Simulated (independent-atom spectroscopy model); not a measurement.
## Zr₅Ge₃: photoelectron survey

Material: Zr₅Ge₃, density 7.048 g/cm³ (from a DFT-relaxed cell). Simulated without chemical shifts from Dirac-Slater cross sections, dipole angular factors and TPP-2M paths; analyser transmission is flat. The TPP-2M gap parameter is set to 0, which shortens the paths if the solid is an insulator. At this photon energy non-dipole terms are ignored and TPP-2M is extrapolated. Listed are full shells bound by more than 14 eV, with kinetic energy above 150 eV and area above 1 % of the strongest (a doublet is listed only if both partners pass the cuts on binding and kinetic energy, and then whole if its stronger partner passes 1 %); Auger lines and the 2s levels of N, O and F are left out, and shallow levels are bands in real solids.

Conditions: photon energy 5414.7 eV, 90° between source and analyser.

Peaks as binding energy (eV) (assignment, relative intensity): 27.1 (Zr 4p3/2, 2.8), 28.5 (Zr 4p1/2, 1.5), 50.6 (Zr 4s, 3.1), 120.8 (Ge 3p3/2, 4.0), 124.9 (Ge 3p1/2, 2.1), 178.8 (Zr 3d5/2, 3.6), 180.1 (Ge 3s, 5.5), 181.1 (Zr 3d3/2, 2.6), 329.8 (Zr 3p3/2, 19.9), 343.5 (Zr 3p1/2, 10.9), 430.3 (Zr 3s, 17.8), 1217.0 (Ge 2p3/2, 26.3), 1248.1 (Ge 2p1/2, 14.1), 1414.6 (Ge 2s, 28.6), 2223.0 (Zr 2p3/2, 100.0), 2307.0 (Zr 2p1/2, 53.6), 2532.0 (Zr 2s, 62.4).

Question: How do the shares of the listed intensity compare with the atomic fractions?

Answer: Zr: 77.5 % of the intensity, 62.5 % of the atoms; Ge: 22.5 % of the intensity, 37.5 % of the atoms. Subshell cross sections and mean free paths differ from peak to peak.
